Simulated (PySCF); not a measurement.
A molecule has these computed properties:

- orbital gap (PBE/def2-TZVP, PySCF; gas phase, geometry B3LYP-D3(BJ)/def2-SVP): 3.33 eV
- dipole moment (PBE/def2-TZVP, PySCF; gas phase, geometry B3LYP-D3(BJ)/def2-SVP): 2.86 D
- dipole moment (B3LYP/def2-TZVP, PySCF; gas phase, geometry B3LYP-D3(BJ)/def2-SVP): 2.94 D
- highest occupied level (PBE/def2-TZVP, PySCF; gas phase, geometry B3LYP-D3(BJ)/def2-SVP): -5.58 eV
- highest occupied level (B3LYP/def2-TZVP, PySCF; gas phase, geometry B3LYP-D3(BJ)/def2-SVP): -6.95 eV
- mean static polarisability (PBE/def2-TZVP, PySCF; gas phase, geometry B3LYP-D3(BJ)/def2-SVP): 64.2 bohr³
- orbital gap (B3LYP/def2-TZVP, PySCF; gas phase, geometry B3LYP-D3(BJ)/def2-SVP): 5.40 eV
- mean static polarisability (B3LYP/def2-TZVP, PySCF; gas phase, geometry B3LYP-D3(BJ)/def2-SVP): 62.7 bohr³

**Question.** Which substance is it?
(A) CH5FGeO (SMILES C[O][GeH2][F])
(B) C3H8BFO (SMILES COB(C)CF)
(C) C5H6O2 (SMILES C[C@H]1OC=CC1=O)
(D) C4H7ClSi (SMILES C#C[Si](C)(C)Cl)

**Answer.** C, C5H6O2 (SMILES C[C@H]1OC=CC1=O). The others differ: C4H7ClSi (SMILES C#C[Si](C)(C)Cl) has orbital gap 5.69 eV (PBE/def2-TZVP, PySCF) and highest occupied level -6.96 eV (PBE/def2-TZVP, PySCF); C3H8BFO (SMILES COB(C)CF) has orbital gap 5.83 eV (PBE/def2-TZVP, PySCF; gas phase, geometry PBE0-D3(BJ)/def2-SVP) and highest occupied level -6.57 eV (PBE/def2-TZVP, PySCF; gas phase, geometry PBE0-D3(BJ)/def2-SVP); CH5FGeO (SMILES C[O][GeH2][F]) has orbital gap 6.26 eV (PBE/def2-TZVP, PySCF; gas phase, geometry PBE0-D3(BJ)/def2-SVP) and highest occupied level -6.75 eV (PBE/def2-TZVP, PySCF; gas phase, geometry PBE0-D3(BJ)/def2-SVP).
